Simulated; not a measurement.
Cu:
```yaml
crystal:
  lattice:
    - [3.96246, 0.00000, 0.00000]
    - [-1.98123, 3.43159, 0.00000]
    - [0.00000, 0.00000, 26.00000]
  atoms:
    - { symbol: Cu, position: [0.33333, 0.66667, 0.50000] }
    - { symbol: Cu, position: [0.66667, 0.33333, 0.50000] }
```
The layer is periodic in x and y and isolated along z.

In-plane strain on the PBE-relaxed layer, atoms relaxed; DFT-PBE with PAW potentials. Strained cells keep their symmetry and size, so buckling under compression is not allowed; words on stability below refer to the unstrained layer.

| strain x / y (%) | ΔE (meV/atom) | tension xx (N/m) | tension yy (N/m) | work function (eV) |
|---|---|---|---|---|
| -4 / -4 | 41.5 | -2.75 | -2.75 | 4.86 |
| -2 / -2 | 9.6 | -1.20 | -1.20 | 4.90 |
| -1 / 0 | 0.5 | -0.23 | -0.31 | 4.92 |
| 0 / 0 | 0.0 | 0.00 | 0.00 | 4.93 |
| 1 / 0 | 0.5 | 0.22 | 0.28 | 4.94 |
| 2 / 2 | 8.2 | 0.91 | 0.91 | 4.96 |
| 4 / 4 | 30.6 | 1.61 | 1.61 | 4.98 |

Space group P6/mmm (flat honeycomb-type). The layer was typed in or built on a layer type; whether it exists free-standing was not checked. It is flat by the symmetry kept. Symmetry was held in the PBE relaxation. At this level the flat layer is dynamically unstable (imaginary phonons). The run is not spin-polarised.

Potentials: the later of the program's two PAW sets.
